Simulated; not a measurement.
**Question.** Cu₂Se in space group F-43m (No. 216; Cu on 4c, Cu on 4b, Se on 4a) is relaxed with the unnamed program at the r²SCAN level (PAW). What lattice parameters of the conventional cell result?

**Answer.** a = 5.739 Å.

**Question.** Is it a metal or does it have a gap at this level?

**Answer.** No gap at this level.

The workflow started from an entry of the Crystallography Open Database (COD). Its standing as an ambient phase is unchecked. The cell was relaxed with r²SCAN under the symmetry of its start. At this level the phase is mechanically unstable. The run is not spin-polarised. A small band overlap can be real or an error of a semilocal functional. Scalar-relativistic: spin–orbit coupling is off unless named, which matters more the heavier the elements.

Potentials: the later of the program's two PAW sets.
